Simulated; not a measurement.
CeIr5 in space group P6/mmm (No. 191; Ir on 2c, Ce on 1a, Ir on 3g) at seven volumes, PBEsol in a plane-wave PAW code, shape and atoms relaxed at each. One row is withheld.

| V (Å³/atom) | P (GPa) |
|---|---|
| 15.528 | 30.97 |
| 16.039 | 18.80 |
| 16.551 | 8.58 |
| 17.063 | 0.00 |
| 17.575 | ? |
| 18.087 | -13.21 |
| 18.599 | -18.23 |

Question: Fit the shown pressures and predict the withheld one.

Answer: P = (3/2)B₀(x^(7/2) − x^(5/2))[1 + (3/4)(B′ − 4)(x − 1)] with x = (V₀/V)^(2/3). Least squares on the six rows gives V₀ = 17.063 Å³/atom, B₀ = 261 GPa, B′ = 4.87. At V = 17.575, x = 0.9805 and P = -7.18 GPa. The run itself gave -7.19 GPa.

The workflow started from an entry of the Crystallography Open Database (COD). Its standing as an ambient phase is unchecked. Symmetry was held in the PBEsol relaxation; its stability against distortions is not shown here. The workflow began spin-polarised and lost its moments. The 4f shell is in the valence. No Hubbard U is applied. Spin–orbit coupling is left out wherever it is not named.

Potentials: the later of the program's two PAW sets.
